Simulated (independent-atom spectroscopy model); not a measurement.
# X-ray reflectivity of WS₂ / ZnO / Ir / Fe / MgO

Model calculation of the specular X-ray reflectivity by Parratt recursion with Névot-Croce roughness and Henke factors; no beam divergence or background; θ is the grazing angle of incidence, not 2θ. Photon energy 17479.3 eV; layers from the top.

```tsv
layer	density (g/cm³)	thickness (nm)	roughness of its top (nm)
WS₂	6.57	1.95	0.65
ZnO	5.31	2.35	0.65
Ir	20.96	5.55	0.71
Fe	6.9	2	0.35
MgO	3.58	substrate	0.3
```

(θ (°), log₁₀ R): (0.090, -0.03), (0.130, -0.05), (0.170, -0.09), (0.210, -0.18), (0.250, -0.38), (0.290, -0.74), (0.330, -1.12), (0.370, -1.52), (0.410, -2.10), (0.450, -2.90), (0.490, -2.74), (0.530, -2.53), (0.570, -2.56), (0.610, -2.77), (0.650, -3.13), (0.690, -3.52), (0.730, -3.69), (0.770, -3.80), (0.810, -4.03), (0.850, -4.11), (0.890, -3.90), (0.930, -3.79), (0.970, -3.86), (1.010, -4.09), (1.050, -4.37), (1.090, -4.53), (1.130, -4.59), (1.170, -4.69), (1.210, -4.84), (1.250, -4.99), (1.290, -5.12), (1.330, -5.29), (1.370, -5.51), (1.410, -5.79), (1.450, -6.04), (1.490, -6.19), (1.530, -6.28), (1.570, -6.33), (1.610, -6.36), (1.650, -6.37)

The reflectivity stays below one half from 0.25° on. Away from its ends the grid shows 2 minima deeper than 0.02 in log₁₀ R, and log₁₀ R is -6.4 at 1.65°.
